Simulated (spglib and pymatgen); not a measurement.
ZrIr3 structure problem

The cell below is in an arbitrary setting: basis, origin, orientation and order of atoms are not standard.

```xyz
4
Lattice="-2.3645 2.6624 1.7320 -5.5349 0.5531 0.6462 -5.3423 -1.4820 4.0374" Properties=species:S:1:pos:R:3 pbc="T T T"
Ir    -5.7051    -0.3843     4.2288
Ir    -6.9836     1.9644     3.3992
Ir    -4.2162     1.6879     3.0761
Zr    -8.4725    -0.1077     4.5519
```

Determine the space group and list the independent atoms.

Cubic, point group m-3m, Pearson symbol cP4, Cu3Au type structure; the primitive cell holds 4 atoms. Sites, in one of the equivalent choices of origin:

Space group Pm-3m (No. 221); a = 3.9597 Å, b = 3.9597 Å, c = 3.9597 Å, α = 90.00°, β = 90.00°, γ = 90.00°

```tsv
atom	site	symmetry	x	y	z
Zr	1a	m-3m	0.0000	0.0000	0.0000
Ir	3c	4/mm.m	0.0000	0.5000	0.5000
```

Structure: Materials Project mp-1438, relaxed with DFT. (spglib and pymatgen; tolerance 0.01 Å.)
